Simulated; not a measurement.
A starting guess for Sr:

```
CELL_PARAMETERS angstrom
      0.00000     3.04000     3.04000
      3.04000     0.00000     3.04000
      3.04000     3.04000     0.00000
ATOMIC_POSITIONS crystal
  Sr 0.00000 0.00000 0.00000
```

What pressure does plane-wave PAW PBEsol find here?

-0.9 GPa.

Cell and atoms are relaxed under the start's symmetry. What changes?

The volume shrinks by 7.5 % and the energy changes by -12 meV/atom; space group Fm-3m. Structure at the end of this first relaxation, on a coarse k-mesh:
```
CELL_PARAMETERS angstrom
      0.00000     2.96159     2.96159
      2.96159     0.00000     2.96159
      2.96159     2.96159     0.00000
ATOMIC_POSITIONS crystal
  Sr 0.00000 0.00000 0.00000
```

The PBEsol relaxation kept the symmetry of its start.

Potentials: the earlier of the program's two PAW sets. The files were generated under PBE; for other functionals the program regenerates the frozen cores, and for LDA and PBEsol the local potential too.
